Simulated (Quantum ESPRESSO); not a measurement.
```yaml
crystal:
  lattice:
    - [0.00000, 4.30485, 4.30485]
    - [4.30485, 0.00000, 4.30485]
    - [4.30485, 4.30485, 0.00000]
  atoms:
    - { symbol: K, position: [0.25000, 0.25000, 0.25000] }
    - { symbol: K, position: [0.75000, 0.75000, 0.75000] }
    - { symbol: Na, position: [0.50000, 0.50000, 0.50000] }
    - { symbol: Sc, position: [0.00000, 0.00000, 0.00000] }
    - { symbol: F, position: [0.23583, 0.23583, 0.76417] }
    - { symbol: F, position: [0.76417, 0.76417, 0.23583] }
    - { symbol: F, position: [0.76417, 0.23583, 0.23583] }
    - { symbol: F, position: [0.23583, 0.76417, 0.76417] }
    - { symbol: F, position: [0.23583, 0.76417, 0.23583] }
    - { symbol: F, position: [0.76417, 0.23583, 0.76417] }
```
Geometry: a computed entry of the Materials Project; it was not checked against measured cells. It is K2NaScF6 in Fm-3m; whether this form has been observed was not checked. Stability against distortions was not tested. The run has no spin polarisation.

A lattice sum over point charges, one formal value an element (K +1, Na +1, Sc +3, F -1), with no Sternheimer factor, costs far less than a self-consistent run. Taken along the main axis of each site's self-consistent tensor, it gives:

```
site                         V along that axis, point charges (a.u.)
---------------------------  ---------------------------------------
F (atoms 5, 6, 7, 8, 9, 10)                                    0.092
```

Problem. How do the values of the PAW reconstruction of the field gradient on a scalar-relativistic PBE ground state (a modified build of Quantum ESPRESSO, JTH datasets) compare?

Solution. 
| site | Vzz, PAW (a.u.) | PAW over point charges |
|---|---|---|
| F | 0.207 | 2.3 |
  Cores are frozen. Against all-electron runs on small test molecules, this scheme's |Vzz| missed by −6 to +4 % (−29 % in KF) on F.
